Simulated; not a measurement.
A starting guess for NbAs:

```xyz
4
Lattice="-1.7250 1.7250 5.8400 1.7250 -1.7250 5.8400 1.7250 1.7250 -5.8400" Properties=species:S:1:pos:R:3 pbc="T T T"
Nb     0.0000     0.0000     5.8400
Nb     1.7250     0.0000     2.9200
As     0.0000     0.0000    10.6989
As     0.0000     1.7250     1.9389
```

**Question.** What pressure and largest force component does the unnamed program at the PBEsol level (PAW) find here?

**Answer.** -2.2 GPa and 0.28 eV/Å.

**Question.** Cell and atoms are relaxed under the start's symmetry. What changes?

**Answer.** The volume shrinks by 1.3 % and the energy changes by -3 meV/atom; space group I4_1md. Structure at the end of this first relaxation, on a 10×10×10 k-mesh:
```xyz
4
Lattice="-1.7195 1.7195 5.7990 1.7195 -1.7195 5.7990 1.7195 1.7195 -5.7990" Properties=species:S:1:pos:R:3 pbc="T T T"
Nb     0.0000     0.0000     5.7848
Nb     1.7195     0.0000     2.8852
As     0.0000     0.0000    10.6381
As     0.0000     1.7195     1.9396
```

Symmetry was held in the PBEsol relaxation. No spin polarisation was allowed.

Potentials: the later of the program's two PAW sets.
